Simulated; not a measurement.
Consider the following.

Li$_{2}$O:
```yaml
crystal:
  lattice:
    - [0.00000, 2.31287, 2.31287]
    - [2.31287, 0.00000, 2.31287]
    - [2.31287, 2.31287, 0.00000]
  atoms:
    - { symbol: O, position: [0.00000, 0.00000, 0.00000] }
    - { symbol: Li, position: [0.75000, 0.75000, 0.75000] }
    - { symbol: Li, position: [0.25000, 0.25000, 0.25000] }
```

This is the PBE-relaxed structure.

**Question.** All from PBE (plane waves, PAW), unless another level is named. Predict the Bader charges.

**Answer.** O -1.71, Li +0.86 e.

Space group Fm-3m (anti-fluorite). The cell was relaxed with PBE under the symmetry of its start. The volume moved by -18 % from the start of the relaxation. The volume fell by over 15 % from the filed cell, which may lack light atoms or belong to other conditions.

Potentials: the later of the program's two PAW sets.
